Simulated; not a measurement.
SiS$_{2}$ in space group Pnnm (No. 58; Si on 2a, S on 4g) under volume change, plane-wave PAW PBE, shape and atoms relaxed at each volume.

```tsv
V (Å³/atom)	E − E(relaxed) (meV/atom)	P (GPa)	gap on the k-mesh (eV)
15.930	30.9	7.37	0.48
16.455	12.2	4.18	0.56
16.980	[?]	[?]	[?]
17.505	0.0	0.00	0.77
18.030	[?]	[?]	[?]
18.555	6.8	-1.76	1.04
19.080	13.2	-2.08	1.19
```

Problem. Some entries are withheld; supply them.

Solution. 
- 16.980, E − E(relaxed) (meV/atom): 2.7
- 16.980, P (GPa): 1.74
- 16.980, gap on the k-mesh (eV): 0.66
- 18.030, E − E(relaxed) (meV/atom): 2.0
- 18.030, P (GPa): -1.12
- 18.030, gap on the k-mesh (eV): 0.92

Problem. What does a third-order Birch–Murnaghan fit give for V₀, B₀ and B′?

Solution. V₀ = 17.52 Å³/atom, B₀ = 45.4 GPa, B′ = 12.5.

Problem. How does the gap respond to pressure near equilibrium?

Solution. dE_g/d ln V ≈ 4.0 eV, so dE_g/dP = −(dE_g/d ln V)/B₀ ≈ -89 meV/GPa (for the gap sampled on this mesh).

The cell is a constructed one: a structure type filled with these elements; neither database checked (COD, Materials Project) lists it. COD files the formula under space group No. 72, 122, so this cell is another polymorph or a model. Whether it is the stable phase at ambient conditions was not checked. The cell was relaxed with PBE under the symmetry of its start; whether a distortion lowers the energy is not shown.

Potentials: the later of the program's two PAW sets.
